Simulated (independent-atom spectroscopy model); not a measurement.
Simulated ion backscattering from a thin film (Rutherford cross sections with L'Ecuyer screening, mean atomic weights, no energy loss or resonances); ideal resolution, and atoms about as light as the ion give no peak. Conditions: 1 MeV ⁴He ions, scattering angle 165°.

**Question.** Every element of the compound shows at least one peak. Which elements are present, and in what ratio?

| energy (keV) | relative intensity |
| --- | --- |
| 556 | 100.0 |
| 765 | 98.7 |

In this model the signal per atom, relative to the largest, is 0.225 for the peak at 556, 1.00 for the peak at 765.

**Answer.** Al₉Co₂. Assignments: 556 Al, 765 Co. Intensity over signal per atom gives Al 100.0/0.225 ≈ 440, Co 98.7/1.00 ≈ 99, in the ratio 9 : 2.
